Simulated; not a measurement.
## Polymorphs of CsAg2

The calculation used an electronic-structure code, DFT PBE, scalar-relativistic, plane waves, PAW. Settings: cutoff 420 eV, Γ-centred meshes spaced at most about 0.3 Å⁻¹, and about 0.25 Å⁻¹ or finer for metals (2π included), Gaussian smearing. No spin polarisation.

The zero of energy is the elements' standard structures at the same level; no fitted shifts are applied.

Temperature and zero-point effects are left out. Only the structures computed here compete, so a lower one can exist.

Invented guesses were relaxed alike, and ends that match in structure were merged. ΔE counts from the first row. Coordination counts all near atoms (those within 1.25 times the shortest distance at each site; a plus sign parts nearer from farther groups; a slash parts the counts of unlike sites). The ends were matched against large subsets of the Crystallography Open Database and the Materials Project, so a missing match doesn't prove that a structure is unreported.

```tsv
#	reached from	type and space group	atoms	Å³/atom	coordination	ΔE (meV/atom)	gap on mesh (eV)	in databases	checks
1	random cell	AlB2, P6/mmm (No. 191)	3	37.1	Cs 12+6, Ag 3	0	0.00	no match	no imaginary mode on a 2×2×1 q mesh
2	ThAs2 type (P4/nmm)	P4/nmm (No. 129)	6	33.3	Cs 13, Ag 4/4+1	50	0.00	no match	-
3	random cell	cubic Laves (C15), Fd-3m (No. 227)	6	29.5	Cs 16, Ag 6+6	98	0.00	no match	-
4	FeSb2 type (Pnn2), changed on relaxing	Immm (No. 71)	3	35.2	Cs 12, Ag 1	292	0.00	no match	-
5	anti-cuprite type (Pn-3m)	cuprite, Pn-3m (No. 224)	6	92.2	Cs 4, Ag 2	916	0.00	no match	-
```

The lowest: Space group P6/mmm (No. 191), hexagonal, a = 4.852 Å, c = 5.457 Å. Cs has 12 Ag at 3.91 Å and 6 Cs at 4.85 Å; Ag is surrounded by 3 Ag at 2.80 Å and 6 Cs at 3.91 Å. Its energy over the elements is +0.08 eV/atom. The separate elements lie lower, so it is unstable against them. An observed structure of this formula, if there is one, may be missing.

```
Cs Ag
1.0
     4.85222    0.00000    0.00000
    -2.42611    4.20215    0.00000
     0.00000    0.00000    5.45725
Cs Ag
1 2
Direct
  0.00000 0.00000 0.50000
  0.33333 0.66667 0.00000
  0.66667 0.33333 0.00000
```

The second: Space group P4/nmm (No. 129), tetragonal, a = 3.956 Å, c = 12.768 Å. Around Cs lie 1 Ag at 3.42 Å, 4 Ag at 3.75 Å, 4 Cs at 3.96 Å and 4 Ag at 4.08 Å; Ag on a site of symmetry -4m2 is surrounded by 4 Ag at 2.80 Å and 4 Cs at 3.75 Å; Ag on a site of symmetry 4mm is surrounded by 4 Ag at 2.83 Å, 1 Cs at 3.42 Å, 4 Ag at 3.96 Å and 4 Cs at 4.08 Å. Counting all near atoms, the first has Cs 12+6, Ag 3 and the second has Cs 13, Ag 4/4+1. Shaken at random and relaxed again, row 1 came back. Cells without such a test can be saddle points.

```
Cs Ag
1.0
     3.95583    0.00000    0.00000
     0.00000    3.95583    0.00000
     0.00000    0.00000   12.76828
Cs Ag
2 4
Direct
  0.50000 0.00000 0.24945
  0.00000 0.50000 0.75055
  0.00000 0.00000 0.00000
  0.50000 0.50000 0.00000
  0.50000 0.00000 0.51764
  0.00000 0.50000 0.48236
```

Some candidate types were left out of the draw beforehand, so a known form may be missing.
